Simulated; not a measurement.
Li$_{2}$O$_{2}$:
```
CELL_PARAMETERS angstrom
      3.12275     0.00000     0.00000
     -1.56138     2.70438     0.00000
      0.00000     0.00000     7.56491
ATOMIC_POSITIONS crystal
  Li 0.00000 0.00000 0.00000
  Li 0.00000 0.00000 0.50000
  Li 0.33333 0.66667 0.25000
  Li 0.66667 0.33333 0.75000
  O  0.33333 0.66667 0.64933
  O  0.66667 0.33333 0.35067
  O  0.66667 0.33333 0.14933
  O  0.33333 0.66667 0.85067
```

Relaxed with PBEsol.

Q: Give the optical modes at the zone centre with their infrared activity from DFPT, DFT-PBEsol with PAW potentials.

A: Transverse frequencies, without the LO–TO term; a row sums one degenerate level.

| ω (cm⁻¹) | degeneracy | IR ((D/Å)²/amu) | activity | symmetry |
|---|---|---|---|---|
| 130 | 2 | 0.00 | IR-inactive | E2g |
| 187 | 2 | 0.00 | IR-inactive | E2u |
| 259 | 1 | 0.00 | IR-inactive | B1g |
| 269 | 2 | 0.00 | IR-inactive | E1g |
| 269 | 1 | 18.51 | IR | A2u |
| 312 | 2 | 20.82 | IR | E1u |
| 341 | 2 | 0.00 | IR-inactive | E2u |
| 480 | 1 | 0.00 | IR-inactive | B1g |
| 505 | 1 | 0.00 | IR-inactive | B2u |
| 511 | 2 | 21.86 | IR | E1u |
| 511 | 2 | 0.00 | IR-inactive | E2g |
| 519 | 1 | 0.48 | IR | A2u |
| 790 | 1 | 0.00 | IR-inactive | B2u |
| 824 | 1 | 0.00 | IR-inactive | A1g |

Q: How high does the top mode go among those that the LO–TO term moves?

A: 679 cm⁻¹ for q along x, 679 cm⁻¹ for q along y, 534 cm⁻¹ for q along z.

Space group P6_3/mmc. The workflow started from a Materials Project entry (that database holds measured and hypothetical structures alike); the Crystallography Open Database files this formula in space group No. 194, but the cells were not matched. Its standing as an ambient phase is unchecked. The cell was relaxed with PBEsol under the symmetry of its start; phonons on a q-mesh show no instability.

Potentials: the later of the program's two PAW sets.
